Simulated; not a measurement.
TiAl (CsCl type)

```xyz
2
Lattice="3.1245 0.0000 0.0000 0.0000 3.1245 0.0000 0.0000 0.0000 3.1245" Properties=species:S:1:pos:R:3 pbc="T T T"
Ti     0.0000     0.0000     0.0000
Al     1.5623     1.5623     1.5623
```

The slice is a {100} plane (indices of the conventional cell) through the point (0.500, 0.500, 0.500) (fractional), spanned by u = [100] and v = [010] in vectors of this cell: u (3.12 Å) and v (3.12 Å, at 90° to u). It covers one period; positions are fractions (u, v).

Computed with LDA (plane waves to 420 eV, PAW, scalar-relativistic). k mesh 15×15×15. Inside the PAW spheres the values are not all-electron values, and peaks at nuclei hang on which shells count as valence. This structure of TiAl comes from the Materials Project and wasn't matched to a measured cell, so whether it has been observed is unchecked; the measured ambient cells at hand have space group No. 123. TiAl is run without spin polarisation. TiAl was relaxed with its symmetry unable to fall.

Three fields on this plane, each scaled to ten steps between its own extremes (0 low, 9 high; the total valence density on a logarithmic scale, the potential cut 8 eV below its top; x marks points blanked near nuclei; v = 0 in the bottom row):

Map A
```
|xxxxxxxx999999999xxxxxxx|
|xxxxxxxx999888999xxxxxxx|
|xxxxxxxx888777888xxxxxxx|
|xxxxxxx77776667777xxxxxx|
|xxxxxx6766555556676xxxxx|
|xxxxx666554333455666xxxx|
|xxxx77654332223345677xxx|
|999876543221112234567899|
|999876532110001123567899|
|999875432100000123457899|
|998765321000000012356789|
|998765321000000012356789|
|998765321000000012356789|
|999875432100000123457899|
|999876532110001123567899|
|999876543221112234567899|
|xxxx77654332223345677xxx|
|xxxxx666554333455666xxxx|
|xxxxxx6766555556676xxxxx|
|xxxxxxx77776667777xxxxxx|
|xxxxxxxx888777888xxxxxxx|
|xxxxxxxx999888999xxxxxxx|
|xxxxxxxx999999999xxxxxxx|
|xxxxxxxx999999999xxxxxxx|
```

Map B
```
|xxxxxxxx986444689xxxxxxx|
|xxxxxxxx975434579xxxxxxx|
|xxxxxxxx864333468xxxxxxx|
|xxxxxxx87532223578xxxxxx|
|xxxxxx8763210123678xxxxx|
|xxxxx886421000124688xxxx|
|xxxx87642100000124678xxx|
|999876421100000112467899|
|887653211000000011235678|
|665432100000000000123456|
|544321000000000000012344|
|443320000000100000002334|
|544321000000000000012344|
|665432100000000000123456|
|887653211000000011235678|
|999876421100000112467899|
|xxxx87642100000124678xxx|
|xxxxx886421000124688xxxx|
|xxxxxx8763210123678xxxxx|
|xxxxxxx87532223578xxxxxx|
|xxxxxxxx864333468xxxxxxx|
|xxxxxxxx975434579xxxxxxx|
|xxxxxxxx986444689xxxxxxx|
|xxxxxxxx986545689xxxxxxx|
```

Map C
```
|xxxxxxxx158999851xxxxxxx|
|xxxxxxxx268999862xxxxxxx|
|xxxxxxxx368999863xxxxxxx|
|xxxxxxx14789998741xxxxxx|
|xxxxxx0367999997630xxxxx|
|xxxxx025789999987520xxxx|
|xxxx13567899999876531xxx|
|112346778899999887764321|
|556677888999999988877665|
|888889999999999999998888|
|999999999999899999999999|
|999999999998889999999999|
|999999999999899999999999|
|888889999999999999998888|
|556677888999999988877665|
|112346778899999887764321|
|xxxx13567899999876531xxx|
|xxxxx025789999987520xxxx|
|xxxxxx0367999997630xxxxx|
|xxxxxxx14789998741xxxxxx|
|xxxxxxxx368999863xxxxxxx|
|xxxxxxxx268999862xxxxxxx|
|xxxxxxxx158999851xxxxxxx|
|xxxxxxxx158999851xxxxxxx|
```

Problem. Assign the maps to these fields: electron localisation function (ELF); valence electron density; electrostatic potential energy of an electron, from the cell's mean.

Solution. A is the electron localisation function (ELF); B is the valence electron density; C is the electrostatic potential energy of an electron, from the cell's mean.
